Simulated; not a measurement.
An input:

Input:
```yaml
crystal:
  lattice:
    - [2.5077733251, 0.0, 0.0]
    - [-1.2538866625, 2.1717954064, 0.0]
    - [0.0, 0.0, 12.3673950735]
  atoms:
    - { symbol: C, position: [0.6666666667, 0.3333333333, 0.3549200306] }
    - { symbol: C, position: [0.3333333333, 0.6666666667, 0.6450799694] }
    - { symbol: C, position: [0.3333333333, 0.6666666667, 0.8549200306] }
    - { symbol: C, position: [0.6666666667, 0.3333333333, 0.1450799694] }
    - { symbol: C, position: [0.6666666667, 0.3333333333, 0.0207680682] }
    - { symbol: C, position: [0.3333333333, 0.6666666667, 0.9792319318] }
    - { symbol: C, position: [0.3333333333, 0.6666666667, 0.5207680682] }
    - { symbol: C, position: [0.6666666667, 0.3333333333, 0.4792319318] }
    - { symbol: C, position: [0.0, 0.0, 0.6868616778] }
    - { symbol: C, position: [0.0, 0.0, 0.3131383222] }
    - { symbol: C, position: [0.0, 0.0, 0.1868616778] }
    - { symbol: C, position: [0.0, 0.0, 0.8131383222] }
kpoints:
  mp_grid: { grid: [13, 13, 3] }
basis: { xc_grid: 2 }
hamiltonian:
  xc: pbesol
  pseudopotentials: { paw: { folder: ./paw }, kind: paw }
scf:
  occupations: { method: gaussian, width: 0.01 }
relax:
  f_tol: 0.002
  max_steps: 60
  cell: { stress_tol: 0.03 }
output: { eigenvalues: true }
```

Question: How many symmetry operations and irreducible k-points will the run report?

Answer: 24 operations, 42 of 507 k-points.

Question: With a cutoff of 420 eV, how many plane waves at Γ?

Answer: 1331.

It took very roughly 11 core-seconds on shared server cores.

Space group P6_3/mmc. The workflow started from a Materials Project entry (that database holds measured and hypothetical structures alike). Its sites differ from those of the usual phase in this space group: another stacking or structure type. The cell was relaxed with PBEsol under the symmetry of its start; its stability against distortions is not shown here.

Potentials: the earlier of the program's two PAW sets. The files were generated under PBE; for other functionals the program regenerates the frozen cores, and for LDA and PBEsol the local potential too.

The program is a plane-wave DFT code.
